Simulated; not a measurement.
Relaxed SiO2 (space group Fd-3m):

```xyz
6
Lattice="0.0000 3.7006 3.7006 3.7006 0.0000 3.7006 3.7006 3.7006 0.0000" Properties=species:S:1:pos:R:3 pbc="T T T"
Si     5.5510     5.5510     5.5510
Si     3.7006     3.7006     3.7006
O      2.7755     2.7755     4.6258
O      2.7755     4.6258     2.7755
O      4.6258     4.6258     4.6258
O      4.6258     2.7755     2.7755
```

In this cell atom 5 (O, nearest neighbour Si at 1.602 Å; its periodic images, 5.2 Å or more away, move with it) is moved by u·(1.000, 0.000, 0.000) + v·(0.000, 1.000, 0.000); the rest is frozen.

These are r2SCAN (plane waves to 500 eV, PAW, scalar-relativistic) values and carry that method's errors. k mesh 6×6×6 (Γ-centred), Fermi-Dirac smearing 0.05 eV. The energy includes the smearing's −TS. Points where atoms come too close for the PAW data are left out (x in tables, blank in figures). SiO2 was relaxed with its symmetry unable to fall. This is a high-temperature form of SiO2.

Changes of ΔE (meV/cell) from the point u = 0.000 Å, v = 0.000 Å when one coordinate moves alone (two changes are said to add if the coupling is within 5 % of the smaller one, nearly so within 20 %):

| point | change |
|---|---|
| u = 0.000 Å, v = -0.530 Å | 3210.8 |
| u = 0.000 Å, v = -0.265 Å | 866.4 |
| u = -0.530 Å, v = 0.000 Å | 3210.8 |
| u = -0.265 Å, v = 0.000 Å | 866.4 |
| u = 0.265 Å, v = 0.000 Å | 866.4 |
| u = 0.530 Å, v = 0.000 Å | 3210.8 |
| u = 0.000 Å, v = 0.265 Å | 866.4 |
| u = 0.000 Å, v = 0.530 Å | 3210.8 |

**Question.** What is the change at u = 0.530 Å, v = -0.530 Å, where both move, and how far is it from the sum?

**Answer.** The sum of the single changes is 3210.8 + (3210.8) = 6421.6; the calculation gives 1732.3, so the coupling contributes -4689.3 (over 20 % of the smaller single change, not additive).

**Question.** What is the change at u = -0.530 Å, v = 0.265 Å, where both move, and how far is it from the sum?

**Answer.** The sum of the single changes is 3210.8 + (866.4) = 4077.2; the calculation gives 1391.3, so the coupling contributes -2685.9 (over 20 % of the smaller single change, not additive).

**Question.** What is the change at u = -0.265 Å, v = 0.265 Å, where both move, and how far is it from the sum?

**Answer.** The sum of the single changes is 866.4 + (866.4) = 1732.8; the calculation gives 360.9, so the coupling contributes -1371.9 (over 20 % of the smaller single change, not additive).

(A displaced cell: forces are minus the slopes of the energy, force constants its curvatures, and phonons follow from these.)
